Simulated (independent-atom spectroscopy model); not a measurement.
Model calculation of the refractive index n = 1 − δ + i β from Henke atomic scattering factors, independent atoms; the tables cover 30 eV to 30 keV.

The intended calculation: Te₃W₂Se, density 6.556 g/cm³, photon energy 2984.3 eV.

Q: This was typed. What does the program do?

```yaml
formula: Te3W2Se
density: 6.556   # g/cm3
photon_energy: 2.9843   # eV
```

A: It refuses the input: photon energy outside the tables. The energy was typed in keV where eV is read. The sound input gives δ = 1.114e-04 and β = 2.787e-05.
